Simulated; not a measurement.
## TaO$_{2}$: computed property card

TaO2:
```cif
data_O6Ta3
_chemical_formula_sum 'Ta3 O6'
_space_group_name_H-M_alt 'R-3m :H'
_space_group_IT_number 166
_space_group_name_Hall '-R 3 2"'
_cell_length_a 3.03398
_cell_length_b 3.03398
_cell_length_c 14.05393
_cell_angle_alpha 90.000
_cell_angle_beta 90.000
_cell_angle_gamma 120.000
loop_
_atom_site_label
_atom_site_type_symbol
_atom_site_symmetry_multiplicity
_atom_site_Wyckoff_symbol
_atom_site_fract_x
_atom_site_fract_y
_atom_site_fract_z
_atom_site_occupancy
Ta1 Ta 3 a 0.00000 0.00000 0.00000 1
O1 O 6 c 0.00000 0.00000 0.25394 1
```
(The calculation used a cell of 3 atoms; values per cell refer to that cell.)

Space group R-3m (No. 166); conventional cell a = b = 3.0340 Å, c = 14.0539 Å, α = β = 90.00°, γ = 120.00°.

Method: the unnamed program at the PBE+D3(BJ) level (PAW). Geometry: relaxed at this level of theory. Other levels are named where they apply.

### Cell and energy

```json
{
  "volume_per_atom": "12.45 Å³",
  "density": "9.47 g/cm³",
  "Formation energy from the elements (no fitted shifts)": "-2.25 eV/atom"
}
```

### Electronic structure

```json
{
  "electronic_character": "metallic (no gap)",
  "Density of states at the Fermi level": "0.76 states/eV per atom (mean over ±0.08 eV)"
}
```

### Mechanics

```json
{
  "Bulk modulus (Birch–Murnaghan fit)": "432 kbar",
  "Pressure derivative B′": "12.0"
}
```

The cell is a constructed one: a structure type filled with these elements; neither database checked (COD, Materials Project) lists it. Its standing as an ambient phase is unchecked. Symmetry was held in the PBE+D3(BJ) relaxation; its stability against distortions is not shown here. No spin polarisation was allowed. With an odd number of electrons in the cell and no spin polarisation, the count alone makes it a metal. The references are the lowest solids computed at this level, not always the standard phases (solids in place of the gases). Scalar-relativistic: spin–orbit coupling is off unless named, which matters more the heavier the elements.

Potentials: the earlier of the program's two PAW sets.
